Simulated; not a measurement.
SiC2:
```
SiC2
1.0
    3.15636     0.00000     0.00000
    0.00000     3.15636     0.00000
    0.00000     0.00000     6.86964
Si C
2 4
Direct
  0.00000   0.00000   0.25000
  0.00000   0.00000   0.75000
  0.00000   0.50000   0.09918
  0.50000   0.00000   0.59918
  0.00000   0.50000   0.90082
  0.50000   0.00000   0.40082
```

Relaxed with PBEsol. Special points in fractions of this cell's reciprocal vectors: Γ (0.000, 0.000, 0.000); X (0.000, 0.500, 0.000); M (0.500, 0.500, 0.000); Z (0.000, 0.000, 0.500); R (0.000, 0.500, 0.500); A (0.500, 0.500, 0.500).

Q: List the band energies nearest the Fermi level at these points for plane-wave PAW PBEsol.

A: In eV from the Fermi level; about four levels below and three above (degenerate sets whole), none deeper than 8.9 eV; points with the same levels are listed once.

```json
[
 {"k": "Γ", "below": "-1.85 -1.85 -0.99 -0.99", "above": "1.24 3.42 3.85 3.85"},
 {"k": "X", "below": "-3.28 -3.27 -1.45 -0.14", "above": "0.47 3.65 3.86"},
 {"k": "M", "below": "-4.96 -3.11 -1.15 -0.97", "above": "3.43 3.43 3.84"},
 {"k": "Z", "below": "-4.24 -4.24 -2.65 -2.65", "above": "0.31 0.31 1.80 1.80"},
 {"k": "R", "below": "-3.81 -1.92 -1.44 -0.19", "above": "1.37 3.61 4.03"},
 {"k": "A", "below": "-4.33 -4.33 -3.50 -3.50", "above": "1.36 1.36 2.50 2.50"}
]
```

Space group P4_2/mmc. The start of the workflow was typed in or built on a structure type; neither database checked (COD, Materials Project) lists it. Its standing as an ambient phase is unchecked. Symmetry was held in the PBEsol relaxation; of distortions, only those at the zone centre were tested. Its formation energy is positive at this level, so the cell may be metastable or incomplete.

Potentials: the earlier of the program's two PAW sets. The files were generated under PBE; for other functionals the program regenerates the frozen cores, and for LDA and PBEsol the local potential too.
